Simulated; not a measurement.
Ba:
```
CELL_PARAMETERS angstrom
      0.00000     3.54579     3.55010
      2.51367     0.00000     3.55010
      2.51367     3.54579     0.00000
ATOMIC_POSITIONS crystal
  Ba 0.50000 0.50000 0.50000
```

This is the PBE-relaxed structure.

Problem. All from plane-wave PAW PBE, unless another level is named. Predict the density of states at the Fermi level.

Solution. 1.2 states/eV per atom (mean over ±0.08 eV).

Space group Fmmm (nearly bcc (W type)). The cell lies within 0.08 Å of space group Im-3m (bcc (W type)), so the lower symmetry may be a remainder of the relaxation. Symmetry was held in the PBE relaxation. Scalar-relativistic: spin–orbit coupling is off unless named, which matters more the heavier the elements.

Potentials: the earlier of the program's two PAW sets.
